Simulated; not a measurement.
Gd₂CCl₂ in space group P-3m1 (No. 164; Cl on 2d, Gd on 2d, C on 1b), r²SCAN+D4 in a plane-wave PAW code, all energies at zero smearing, with the estimated change up to a 700 eV cutoff added, with one set of potentials and settings (totals compare only within such a set). Cell of 5 atoms (2 Cl, 2 Gd, 1 C): -21120.222 eV.

| element | reference phase | E (eV/atom) |
|---|---|---|
| Cl | Cmce, 4 atoms in the cell | -1083.6978 |
| Gd | P6_3/mmc, 2 atoms in the cell, spin-polarised | -9346.3279 |
| C | P6_3/mmc, 4 atoms in the cell | -251.7456 |

Formation energy per atom, worked out: (-21120.222 − 2×(-1083.6978) − 2×(-9346.3279) − 1×(-251.7456))/5 = -1.685 eV/atom (-163 kJ per mol of atoms), at 0 K, without zero-point energy or fitted corrections.

The workflow started from an entry of the Crystallography Open Database (COD). Its standing as an ambient phase is unchecked. The cell was relaxed with r²SCAN+D4 under the symmetry of its start; its stability against distortions is not shown here. Spin order of the final state: ferromagnetic, chosen from 2 collinear starts compared on coarse meshes (ties went to the first, and starts can fall back to one state), not a proven ground state. The 4f shell is in the valence, and the state reached may lie above the lowest one. Other orbital occupations within this spin state were not tried. No Hubbard U is applied. The references are the lowest solids computed at this level, not always the standard phases (solids in place of the gases). Scalar-relativistic: spin–orbit coupling is off unless named, which matters more the heavier the elements.

Potentials: the later of the program's two PAW sets.
